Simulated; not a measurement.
## Pa3Zn (antiAuCu3 structure)

The computed numbers are results of PBEsol, scalar-relativistic (collinear spin) in a plane-wave PAW code at 420 eV, Γ-centred 8×8×8 mesh, 0.05 eV Gaussian smearing. The datasets are the program's generated set soft_2.

```
CELL_PARAMETERS angstrom
4.42960 0.00000 0.00000
0.00000 4.42960 0.00000
0.00000 0.00000 4.42960
ATOMIC_POSITIONS crystal
Pa 0.00000 0.50000 0.50000
Pa 0.50000 0.50000 0.00000
Pa 0.50000 0.00000 0.50000
Zn 0.00000 0.00000 0.00000
```

This is a trial structure made by placing the elements on a prototype's sites, so it needn't be the stable form.

Magnetic state: non-magnetic, site spin moments none.

Cell and atoms are those of this level's equilibrium.

Path: Γ–X–M–Γ–R–X | R–M, with Γ = (0.000, 0.000, 0.000), X = (0.000, 0.500, 0.000), M = (0.500, 0.500, 0.000), R = (0.500, 0.500, 0.500) in reciprocal vectors of the calculation's cell.

Is it a metal or an insulator, and if it has a gap, where are the band edges on this path?

A metal: bands cross the Fermi level.

Bands as a text map, energy in eV from the Fermi level (dashes), each leg drawn with the same width, + spin up, o spin down, # both:
```
  4.86 |  #    #### #####  #      #   #### #       ##
  4.57 |## #  #   ######  # ##    ## ###  #   #  # ##
  4.29 | ##########      #  # ### ##      ##         
  4.00 |  ######          ###       ## # # ### ####  
  3.71 |        ##      ##    #  #  ### # # #### #   
  3.43 |          #   #    #     # # # ###   ## #  ##
  3.14 |      ######## ####    ## # ############     
  2.86 |     #     ########      ########   #########
  2.57 |#####    #########################  #########
  2.29 |###########################   ######  #######
  2.00 |################  ###########################
  1.71 |  ##################   ## ###################
  1.43 |      ######## ###       ##################  
  1.14 |####### ###################   #####    ######
  0.86 |####### ### ####################### #########
  0.57 |   #  ########## ##     ##      ####     ####
  0.29 |##  ########     # ########################  
  0.00 |-################-#-#-##-##---####-#---#-####
 -0.29 |########## #    #  #### # ###### ########    
 -0.57 |          # ## ##  #    #  ######   #####    
 -0.86 |    #  #   #  ## ##    #      ######    #####
 -1.14 |   #### ######### #    # ##   #  #      #####
 -1.43 |  ##     ##### # ###    # #       #      ##  
 -1.71 |###     ###    # #######   # ###  #    ##    
 -2.00 |########## ##   ##  ####    ### #######   #  
 -2.29 |    # #    ##  #         # #   #             
 -2.57 |     #       ##  #      # #     #          ##
 -2.86 |     #    #                                  
        Γ      X      M      Γ      R      XR       M
```

With 51 valence electrons in the calculation's cell and no magnetic order, the bands, two electrons each, can't all be full or empty: band theory demands a metal. (Only strong correlation, outside this picture, could make a Mott insulator of it.)

Scalar-relativistic only: spin–orbit splittings of the heavy atoms' levels are missing. The starting moments died out; a magnetic state reached from other starts isn't excluded.

Timing: the run behind this (4 atoms in its input, 2 SCF iterations) took 50 s of wall time on 4 threads (processor not recorded). Launch command: `dft run input.yaml --threads 4 --pin off --max-ram 4096MiB --backend cpu --events-out ev --progress --plain --runs-dir out`. The program was a development build.
